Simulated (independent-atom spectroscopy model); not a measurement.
# Electron backscattering and penetration of MgV₂CdO₆

Material: MgV₂CdO₆, density 3.895 g/cm³ (from a DFT-relaxed cell). Monte Carlo simulation with 6000 electron tracks, free-atom Dirac elastic cross sections and the Joy-Luo stopping power; no straggling, secondaries or channelling.

Input settings:

```yaml
task: "sem"
elements: ["Mg", "V", "Cd", "O"]
counts: [1, 2, 1, 6]
density: 3.895   # g/cm^3
beam_energy: [5, 10, 50]   # keV
tilt: 70   # deg
```

Beam tilt 70° from the normal.

```
beam (keV)  backscatter coefficient  mean exit energy / beam energy  depth holding 99 % of tracks (nm)  median deposition depth (nm)  radius holding 90 % of exits (nm)
         5                     0.52                            0.76                                200                            46                                140
        10                     0.54                            0.79                                630                           150                                410
        50                     0.56                            0.82                               9500                          2500                               6100
```

Run: 1.4 s of CPU time on 1 thread of Intel(R) Xeon(R) Processor @ 2.60GHz (shared host), peak memory 0.87 GiB.
